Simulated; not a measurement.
## Bi2TeSe2, vacancy hop by nudged elastic band

Launch command:

```bash
dft run input.yaml --threads 4 --pin off --max-ram 8192MiB --backend cpu --events-out ev --progress --plain --runs-dir out
```

input.yaml:

```yaml
crystal:
  lattice:
    - [8.28620379, -5.8e-07, -1.4e-07]
    - [-4.1431014, 7.17606327, 2.0e-07]
    - [-2.0715507, 1.19601048, 9.61968506]
  atoms:
    - { symbol: Bi, position: [0.20271944, 0.30372823, 0.19351058] }
    - { symbol: Bi, position: [0.29866127, 0.19763649, 0.80701756] }
    - { symbol: Se, position: [0.10470429, 0.39164555, 0.63543218] }
    - { symbol: Se, position: [0.39298967, 0.10742781, 0.36262343] }
    - { symbol: Te, position: [-0.00220025, -0.00270765, 0.00048065] }
    - { symbol: Bi, position: [0.20220871, 0.80280927, 0.19329248] }
    - { symbol: Bi, position: [0.30157709, 0.70449416, 0.8047258] }
    - { symbol: Se, position: [0.10509668, 0.89641416, 0.63269039] }
    - { symbol: Se, position: [0.3949532, 0.60814916, 0.3618308] }
    - { symbol: Te, position: [0.00040312, 0.50120954, 0.00242236] }
    - { symbol: Bi, position: [0.69429835, 0.30201377, 0.19106902] }
    - { symbol: Bi, position: [0.80221341, 0.19510983, 0.80586555] }
    - { symbol: Se, position: [0.60462579, 0.39515853, 0.63447969] }
    - { symbol: Se, position: [0.89073157, 0.10282328, 0.36885902] }
    - { symbol: Te, position: [0.49794095, 0.00224342, 0.00022663] }
    - { symbol: Bi, position: [0.80094699, 0.69832582, 0.80543022] }
    - { symbol: Se, position: [0.60623022, 0.8929449, 0.63595328] }
    - { symbol: Se, position: [0.89051956, 0.60655873, 0.36617905] }
    - { symbol: Te, position: [0.4975361, 0.49819202, -0.00047845] }
kpoints:
  mp_grid: { grid: [2, 2, 2] }
magnetization:
  spin_polarized: false
scf:
  occupations: { method: fermi_dirac, width: 0.1 }
hamiltonian:
  pseudopotentials: { kind: paw }
  xc: pbe
basis:
  ecutwfc: 420
neb:
  images: 5
  relax_end_points: true
  climbing: true
  f_tol: 0.1
  max_iterations: 40
  order_check: false
  final_atoms:
    - { symbol: Bi, position: [0.20271944, 0.30372823, 0.19351058] }
    - { symbol: Bi, position: [0.29866127, 0.19763649, 0.80701756] }
    - { symbol: Se, position: [0.10470429, 0.39164555, 0.63543218] }
    - { symbol: Se, position: [0.39298967, 0.10742781, 0.36262343] }
    - { symbol: Te, position: [-0.00220025, -0.00270765, 0.00048065] }
    - { symbol: Bi, position: [0.20220871, 0.80280927, 0.19329248] }
    - { symbol: Bi, position: [0.30157709, 0.70449416, 0.8047258] }
    - { symbol: Se, position: [0.10509668, 0.89641416, 0.63269039] }
    - { symbol: Se, position: [0.3949532, 0.60814916, 0.3618308] }
    - { symbol: Te, position: [0.00040312, 0.50120954, 0.00242236] }
    - { symbol: Bi, position: [0.69693968, 0.80202448, 0.19428085] }
    - { symbol: Bi, position: [0.80221341, 0.19510983, 0.80586555] }
    - { symbol: Se, position: [0.60462579, 0.39515853, 0.63447969] }
    - { symbol: Se, position: [0.89073157, 0.10282328, 0.36885902] }
    - { symbol: Te, position: [0.49794095, 0.00224342, 0.00022663] }
    - { symbol: Bi, position: [0.80094699, 0.69832582, 0.80543022] }
    - { symbol: Se, position: [0.60623022, 0.8929449, 0.63595328] }
    - { symbol: Se, position: [0.89051956, 0.60655873, 0.36617905] }
    - { symbol: Te, position: [0.4975361, 0.49819202, -0.00047845] }
```

Origin of the cell: a database entry, scaled a little.

The cell is 2×2×1 cells of Bi2TeSe2 with one Bi taken out; atom 11 (Bi) hops into the empty site, 4.14 Å away before the end points are relaxed. All atoms were shaken by about 0.02 Å first.

Output (shortened):

```
Warning: neb: disabling space-group detection — the band's intermediate images generally break the endpoint symmetry, so no spatial operation reduces the k-mesh or symmetrises the density, ex […]
Pseudopotentials: kind: paw
Pseudopotential: Bi, paw, valence charge 15, recommended cutoff 420 eV (normal), Bi.paw
Pseudopotential: Se, paw, valence charge 16, recommended cutoff 420 eV (normal), Se.paw
Pseudopotential: Te, paw, valence charge 16, recommended cutoff 420 eV (normal), Te.paw
Functional definition: PBE
  exchange = pbe_x(kappa = kappa, mu = beta*pi^2/3)
  correlation = pbe_c(beta = beta)
parallel-image band execution: 4 concurrent image workers
NEB image 0
Crystal: 19 atoms, lattice volume = 572.009 Å³
Basis set: ecut = 420 eV, 11195 PW (Γ), exchange–correlation on 120×120×144 points (8 copies of the dense FFT grid, shifted against one another)
[… 9 lines left out …]
Initial density: superposition of atomic densities (neutral atoms: chi_scale 0, normalization atom), corrected by the library's trained network
Functional: x = pbe(κ = 0.804, μ = 0.219515), c = pbe(β = 0.066725)
SCF iter   1: F=—  HF=-158449.716300 eV  Δρ=4.00e-3  dr2=3.16e-1  defer=47
SCF iter   2: F=—  HF=-158449.680494 eV  Δρ=1.65e-3  dr2=5.86e-2  defer=63
SCF iter   3: F=—  HF=-158449.677255 eV  Δρ=1.16e-3  dr2=1.27e-2  defer=63
[… 3 lines left out …]
SCF iter   7: F=—  HF=-158449.673555 eV  Δρ=1.47e-5  dr2=3.58e-6  defer=63
SCF iter   8: F=—  HF=-158449.673555 eV  Δρ=4.74e-6  dr2=4.15e-7  defer=63
SCF iter   9: F=-158449.673555 eV  HF=-158449.673555 eV  Δρ=1.62e-6  dr2=3.93e-8
NEB iter   1: max|band force component| = 1.557e1 eV/Å  barrier→ = 7.8517 eV  barrier← = 7.8518 eV  Δτ_max = 0.2000 Å  (66 SCF iters)
NEB iter   2: max|band force component| = 5.075e0 eV/Å  barrier→ = 3.7056 eV  barrier← = 3.7056 eV  Δτ_max = 0.1976 Å  (45 SCF iters)
NEB iter   3: max|band force component| = 2.038e0 eV/Å  barrier→ = 2.0684 eV  barrier← = 2.0685 eV  Δτ_max = 0.1978 Å  (43 SCF iters)
NEB iter   4: max|band force component| = 9.442e-1 eV/Å  barrier→ = 1.3560 eV  barrier← = 1.3561 eV  Δτ_max = 0.2000 Å  (44 SCF iters)
NEB iter   5: max|band force component| = 1.296e0 eV/Å  barrier→ = 1.3574 eV  barrier← = 1.3575 eV  Δτ_max = 0.1008 Å  (42 SCF iters)
NEB iter   6: max|band force component| = 3.641e-1 eV/Å  barrier→ = 1.2164 eV  barrier← = 1.2165 eV  CI = image 2  Δτ_max = 0.1981 Å  (38 SCF iters)
NEB iter   7: max|band force component| = 2.972e-1 eV/Å  barrier→ = 1.2383 eV  barrier← = 1.2384 eV  CI = image 2  Δτ_max = 0.0872 Å  (40 SCF iters)
NEB iter   8: max|band force component| = 1.085e-1 eV/Å  barrier→ = 1.2061 eV  barrier← = 1.2062 eV  CI = image 2  Δτ_max = 0.1179 Å  (35 SCF iters)
NEB iter   9: max|band force component| = 1.308e-1 eV/Å  barrier→ = 1.1929 eV  barrier← = 1.1930 eV  CI = image 2  Δτ_max = 0.0587 Å  (38 SCF iters)
NEB iter  10: max|band force component| = 5.935e-2 eV/Å  barrier→ = 1.1894 eV  barrier← = 1.1895 eV  CI = image 2  Δτ_max = 0.0260 Å  (36 SCF iters)
NEB iter  11: max|band force component| = 8.663e-2 eV/Å  barrier→ = 1.1869 eV  barrier← = 1.1870 eV  CI = image 2  Δτ_max = 0.0000 Å  (8 SCF iters)
--- NEB band (7 images, 11 band iterations, 435 SCF iterations, 256 more in tests of the images' electronic states and relaxations of end points) ---
  forward barrier  = 1.186879 eV
  backward barrier = 1.186957 eV
  lagrangian_above_aufbau_ev (what the smearing adds, to first order; not taken off the barriers): saddle image -0.125395 eV, end points -0.127289 and -0.127058 eV
  climbing image's point = of an order that was not read
  energies are F+E_penalty+E_count in eV, relative to image 0
  image     s (Å)  Δ vs image 0  max|band force component| (eV/Å)
      0    0.0000      0.000000                                 —
      1    1.1177      0.385601                          5.433e-2
  *   2    2.2302      1.186879                          3.637e-2
      3    3.2737      1.038807                          8.663e-2
      4    4.2905      0.795058                          2.359e-2
      5    5.3075      0.250044                          1.165e-2
      6    6.3244     -0.000078                                 —
```

The converged band:

```json
{"image": "0", "path over all atoms (Å)": "0.00", "ΔF (eV)": "0.000", "Bi x": "4.24", "y": "2.34", "z (Å)": "2.17"}
{"image": "1", "path over all atoms (Å)": "1.12", "ΔF (eV)": "0.386", "Bi x": "3.95", "y": "2.80", "z (Å)": "2.28"}
{"image": "2", "path over all atoms (Å)": "2.23", "ΔF (eV)": "1.187", "Bi x": "3.41", "y": "3.40", "z (Å)": "2.23"}
{"image": "3", "path over all atoms (Å)": "3.27", "ΔF (eV)": "1.039", "Bi x": "2.98", "y": "4.03", "z (Å)": "2.36"}
{"image": "4", "path over all atoms (Å)": "4.29", "ΔF (eV)": "0.795", "Bi x": "2.76", "y": "4.84", "z (Å)": "2.38"}
{"image": "5", "path over all atoms (Å)": "5.31", "ΔF (eV)": "0.250", "Bi x": "2.48", "y": "5.49", "z (Å)": "2.28"}
{"image": "6", "path over all atoms (Å)": "6.32", "ΔF (eV)": "0.000", "Bi x": "2.17", "y": "5.93", "z (Å)": "2.17"}
```

Highest image (2), forces in eV/Å:

```xyz
19
Lattice="8.286 0.000 0.000 -4.143 7.176 0.000 -2.072 1.196 9.620" Properties=species:S:1:pos:R:3:forces:R:3 pbc="T T T" image=2
Bi   -0.170    2.166    2.166   -0.012   -0.004    0.005
Bi   -0.097    2.423    7.783   -0.002   -0.007   -0.014
Se   -2.062    3.727    5.960    0.003   -0.011    0.037
Se    2.176    1.255    3.569    0.000   -0.002    0.002
Te   -0.015   -0.186    0.115    0.000   -0.002   -0.005
Bi   -1.632    5.933    2.086    0.003    0.008    0.002
Bi   -2.349    6.227    7.482   -0.029   -0.019    0.003
Se   -4.642    7.515    5.659    0.007    0.000    0.005
Se    0.610    4.657    3.320   -0.004   -0.008    0.001
Te   -2.317    3.522    0.157    0.025    0.000   -0.018
Bi    3.405    3.400    2.234    0.001    0.006    0.008
Bi    4.201    2.426    7.537    0.020    0.015   -0.015
Se    2.066    3.535    6.033   -0.007   -0.002   -0.004
Se    6.349    0.760    3.763    0.003   -0.004   -0.004
Te    4.234    0.202    0.036    0.000    0.004    0.017
Bi    1.886    5.949    7.438   -0.006    0.016    0.001
Se   -0.194    7.194    5.954    0.012    0.000   -0.005
Se    4.729    4.876    4.035   -0.022    0.001   -0.024
Te    1.644    3.821   -0.268    0.006    0.009    0.007
```

Barrier of this path: 1.19 eV forwards, 1.19 eV backwards, after 11 band iterations.

Caveats: no moments, though an odd count or open d shells may carry them; no spin-orbit coupling, though heavy elements are present; the k mesh is coarse if the cell is a metal; a small cell with a neutral vacancy and no spin, whose shape can make like sites unlike; the cell is held at a rescaled volume, and strain moves barriers; the hop was drawn among near neighbours and need not be the easiest path; few images and a loose tolerance, and neither the top nor the ends were tested for their order; another atom moves far along the path.

Time: 6.9 min on 4 threads of AMD EPYC 9R45 96-Core Processor (Zen 5), with other jobs on the host, peak memory 4.9 GiB, from the program's own first density.
